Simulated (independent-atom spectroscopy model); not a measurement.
Calculated thin-foil intensities (RBEB ionisation, xraylib yields and rates) for an ideal detector. Only a fixed set of main lines is modelled (Kα, Kβ; from Sc Lℓ, Lη, Lα, Lβ1-4,6,15, Lγ1-3; from Gd Mα and Mβ, which are rough), and Siegbahn partners within 80 eV are merged at their weighted mean. Lines under 0.5 % are left out. Conditions: 300 keV beam, spectrum up to 40 keV.

**Question.** Every element of the compound shows at least one peak. Which elements are present, and in what ratio?

| energy (keV) | relative intensity |
| --- | --- |
| 1.582 | 54.7 |
| 1.633 | 15.2 |
| 1.740 | 27.2 |
| 1.836 | 0.75 |
| 2.050 | 100.0 |
| 2.127 | 46.6 |
| 6.753 | 1.4 |
| 7.650 | 32.1 |
| 8.266 | 3.4 |
| 8.607 | 2.7 |
| 8.709 | 14.0 |
| 8.847 | 3.5 |
| 9.048 | 5.5 |
| 9.362 | 7.0 |
| 9.443 | 61.5 |
| 9.975 | 0.68 |
| 10.144 | 2.5 |
| 10.490 | 1.6 |
| 10.840 | 0.83 |
| 10.854 | 3.3 |
| 11.071 | 25.3 |
| 11.235 | 3.9 |
| 11.248 | 12.6 |
| 12.942 | 4.9 |
| 13.273 | 0.83 |
| 13.361 | 1.0 |

In this model the signal per atom, relative to the largest, is 1.00 for the peak at 1.582, 0.497 for the peak at 1.740, 0.915 for the peak at 2.050.

**Answer.** LuSiPt₂. Assignments: 1.582 Lu Mα1,2, 1.633 Lu Mβ, 1.740 Si Kα1,2, 1.836 Si Kβ1,3, 2.050 Pt Mα1,2, 2.127 Pt Mβ, 6.753 Lu Lℓ, 7.650 Lu Lα1,2, 8.266 Pt Lℓ, 8.607 Lu Lβ4, 8.709 Lu Lβ1, 8.847 Lu Lβ3, 9.048 Lu Lβ2,15, 9.362 Pt Lα2, 9.443 Pt Lα1, 9.975 Pt Lη, 10.144 Lu Lγ1, 10.490 Lu Lγ2,3, 10.840 Pt Lβ6, 10.854 Pt Lβ4, 11.071 Pt Lβ1, 11.235 Pt Lβ3, 11.248 Pt Lβ2,15, 12.942 Pt Lγ1, 13.273 Pt Lγ2, 13.361 Pt Lγ3. Intensity over signal per atom gives Lu 54.7/1.00 ≈ 55, Si 27.2/0.497 ≈ 55, Pt 100.0/0.915 ≈ 110, in the ratio 1 : 1 : 2.
